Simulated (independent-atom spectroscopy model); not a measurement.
# KBaPS₄: microprobe k-ratios

Material: KBaPS₄, density 2.765 g/cm³ (from a DFT-relaxed cell). Simulated microprobe data: single-scattering Monte Carlo (8000 tracks, Dirac elastic cross sections, Joy-Luo stopping), k-ratios against notional pure-element standards, absorption on the way out, no fluorescence or Coster-Kronig feeding. H to Be give no line.

Beam 20 keV at normal incidence, take-off angle 52.5°.

| line | mass share (%) | k-ratio | k / mass fraction | escaping fraction | mean depth (nm) |
| --- | --- | --- | --- | --- | --- |
| K Kα | 11.6 | 0.102 | 0.88 | 0.78 | 970 |
| Ba Lα | 40.9 | 0.333 | 0.81 | 0.88 | 910 |
| P Kα | 9.2 | 0.0750 | 0.81 | 0.68 | 1000 |
| S Kα | 38.2 | 0.331 | 0.87 | 0.72 | 1000 |

Run: 0.78 s of CPU time on 1 thread of Intel(R) Xeon(R) Processor @ 2.60GHz (shared host), peak memory 0.87 GiB. The time includes the standards where they had not yet been cached.
